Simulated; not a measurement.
According to DFT-PBE with PAW potentials, NaYS$_{2}$ in the trigonal phase (R-3m; Y on 3b, Na on 3a, S on 6c) relaxes to a = 3.985 Å, c = 20.045 Å. Y has 6 nearest neighbours from 2.75 Å (octahedral); Na has 6 nearest neighbours from 2.94 Å (octahedral); S has 6 nearest neighbours from 2.75 Å (octahedral). Against the elements it lies at -1.88 eV/atom, with no fitted shifts.

It is gapped at this level: 2.32 eV (indirect). The valence maximum lies at Γ and the conduction minimum at F (3 equivalent valleys). The electron mass is 0.35, 0.53, 2.0 mₑ (principal values).

The bulk modulus is 444 kbar.

The measured cell (COD 2019542, doi:10.1107/S2053229614009607; 302 K, pressure taken as ambient) has 22.49 Å³ per atom; the computed volume differs by 2.1 %, which includes thermal expansion and zero-point motion.

The workflow started from an entry of the Crystallography Open Database (COD, 302 K). Whether it is the stable phase at ambient conditions was not checked. The cell was relaxed with PBE under the symmetry of its start; its stability against distortions is not shown here. The run is not spin-polarised. The references are the lowest solids computed at this level, not always the standard phases. Scalar-relativistic: spin–orbit coupling is off unless named, which matters more the heavier the elements.

Potentials: the later of the program's two PAW sets.
